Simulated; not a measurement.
**Ce, first-principles data**

Ce:
```cif
data_Ce4
_chemical_formula_sum 'Ce4'
_space_group_name_H-M_alt 'Fm-3m'
_space_group_IT_number 225
_space_group_name_Hall '-F 4 2 3'
_cell_length_a 4.73131
_cell_length_b 4.73131
_cell_length_c 4.73131
_cell_angle_alpha 90.000
_cell_angle_beta 90.000
_cell_angle_gamma 90.000
loop_
_atom_site_label
_atom_site_type_symbol
_atom_site_symmetry_multiplicity
_atom_site_Wyckoff_symbol
_atom_site_fract_x
_atom_site_fract_y
_atom_site_fract_z
_atom_site_occupancy
Ce1 Ce 4 a 0.00000 0.00000 0.00000 1
```
(The calculation used a cell of 1 atom; values per cell refer to that cell.)

Space group Fm-3m (No. 225), fcc (Cu type); conventional cell a = 4.7313 Å, b = 4.7313 Å, c = 4.7313 Å, α = 90.00°, β = 90.00°, γ = 90.00°.

Method: the unnamed program at the PBE level (PAW). Structure relaxed to zero pressure with the same functional. Other levels are named where they apply.

**Cell and energy**

```json
{
 "volume_per_atom": "26.48 Å³",
 "density": "8.79 g/cm³"
}
```

**Electronic structure**

```json
{
 "electronic_character": "metallic (no gap)",
 "Density of states at the Fermi level": "2.1 states/eV per atom (mean over ±0.08 eV)"
}
```

**Magnetism**

```json
{
 "magnetic_order": "non-magnetic (starting moments vanished)"
}
```

**Mechanics**

```json
{
 "Bulk modulus (Birch–Murnaghan fit)": "38.3 GPa",
 "Pressure derivative B′": "3.9",
 "Elastic constants (relaxed ions, GPa)": "C11 = 59.8, C12 = 25.7, C44 = 49.9",
 "mechanical_stability": "stable (all eigenvalues of C positive)",
 "hill_bulk_and_shear_moduli": "37.1 and 32.5 GPa",
 "Young's modulus": "75.4 GPa",
 "Poisson's ratio": "0.16",
 "debye_temperature_from_the_elastic_constants": "211 K"
}
```

Its a lies over 2 % below tabulated measurements, which for a 4f metal can also mean another valence state (as α- against γ-cerium).

Symmetry was held in the PBE relaxation. The workflow began spin-polarised and lost its moments. The volume lies over 15 % below that of the usual cell of this phase: another minimum, or an error of the functional. The 4f shell is in the valence. No Hubbard U is applied. As this level gives no gap, shear constants depend on the k-mesh and smearing (Fermi–Dirac, 0.1 eV here). On the denser mesh and wider smearing of the elastic run this cell carries a stress of 0.4 GPa. Scalar-relativistic: spin–orbit coupling is off unless named, which matters more the heavier the elements.

Potentials: the earlier of the program's two PAW sets.
